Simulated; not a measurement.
**ZrO$_{2}$, first-principles data**

ZrO2:
```xyz
12
Lattice="5.2132 0.0000 0.0000 0.0000 5.0148 0.0000 0.0000 0.0000 5.0299" Properties=species:S:1:pos:R:3 pbc="T T T"
Zr     5.0489     3.6720     3.7898
Zr     0.1643     1.3428     1.2749
Zr     2.4423     1.3428     3.7898
Zr     2.7709     3.6720     1.2749
O      3.2945     4.6547     4.4772
O      1.9187     0.3601     1.9623
O      0.6879     0.3601     4.4772
O      4.5253     4.6547     1.9623
O      3.9917     2.3093     0.0021
O      1.2215     2.7055     2.5171
O      1.3851     2.7055     0.0021
O      3.8281     2.3093     2.5171
```

Space group Pca2_1 (No. 29); conventional cell a = 5.213 Å, b = 5.015 Å, c = 5.030 Å, α = β = γ = 90.00°.

Method: plane-wave PAW LDA. The cell and atoms are relaxed at this level. Other levels are named where they apply.

### Cell and energy

| Item | Value |
|---|---|
| Volume per atom | 10.96 Å³ |
| Density | 6.22 g/cm³ |
| Formation energy from the elements (no fitted shifts) | -3.61 eV/atom |

### Electronic structure

| Item | Value |
|---|---|
| Band gap | 3.88 eV (indirect) |
| Valence-band maximum | at Γ |
| Conduction-band minimum | off the standard path, at k = (0.255, 0.422, 0.375) in fractions of the reciprocal vectors |
| Smallest direct gap on the standard path | 3.99 eV |
| Electron effective mass | 1.2, 2.1, 3.4 mₑ (principal values) |

### Mechanics

| Quantity | Result |
|---|---|
| Elastic constants (relaxed ions, GPa) | C11 = 406, C22 = 395, C33 = 373, C12 = 168, C13 = 130, C23 = 133, C44 = 87.3, C55 = 94.8, C66 = 132 |
| Mechanical stability | stable (all eigenvalues of C positive) |
| Hill bulk and shear moduli | 226 and 111 GPa |
| Young's modulus | 285 GPa |
| Poisson's ratio | 0.29 |
| Debye temperature from the elastic constants | 631 K |
| Piezoelectric stress constants (proper, relaxed ions, C/m²) | e15 = -0.19, e24 = 0.77, e31 = -1.20, e32 = -1.72, e33 = -1.77 |

### Dielectric response

| Item | Value |
|---|---|
| Electronic dielectric constant ε∞ (DFPT) | 5.41 (xx), 5.70 (yy), 5.40 (zz) |
| Static dielectric constant ε0 (ions relaxed, cell fixed) | 21.2 (xx), 26.7 (yy), 25.3 (zz) |
| Born charges (a third of the trace) | Zr +5.39, O -2.74 to -2.65 e |

### Phonons

| Property | Value |
|---|---|
| Highest zone-centre frequency (without LO–TO term) | 726 cm^-1 |
| Zone-centre stability | no imaginary mode at Γ |
| Dynamical stability on the path | stable (no imaginary branch) |
| Zero-point energy | 70.6 meV/atom |
| Vibrational entropy at 300 K | 16.8 J/(K·mol of atoms) |

Symmetry was held in the LDA relaxation. The run is not spin-polarised. Signs of piezoelectric constants follow the polarity of the cell as given. The references are the lowest solids computed at this level, not always the standard phases (solids in place of the gases). Spin–orbit coupling is left out wherever it is not named.

Potentials: the later of the program's two PAW sets.
